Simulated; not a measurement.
C (P6_3/mmc), relaxed with PBE+D3(BJ) (plane waves, PAW): a = 6.873 Å, b = 6.873 Å, c = 6.727 Å, α = 90.00°, β = 90.00°, γ = 120.00°.

* **gap (eV)**: 0.19
* **B₀ by P(V) fit (GPa)**: 20.9

Q: The same phase is relaxed and computed with r²SCAN+D4 in the same code. What are the cell and these values now?

A: a = 6.845 Å, b = 6.845 Å, c = 6.719 Å, α = 90.00°, β = 90.00°, γ = 120.00°.

- gap (eV): 0.26
- B₀ by P(V) fit (GPa): 23.8

Not the usual ambient phase: C, P6_3/mmc (C on 12j, C on 12j). All cells were relaxed under the symmetry of their starts (and spin orders); stability against distortions was not tested throughout.

Potentials: the later of the program's two PAW sets.

The program is a plane-wave DFT code.
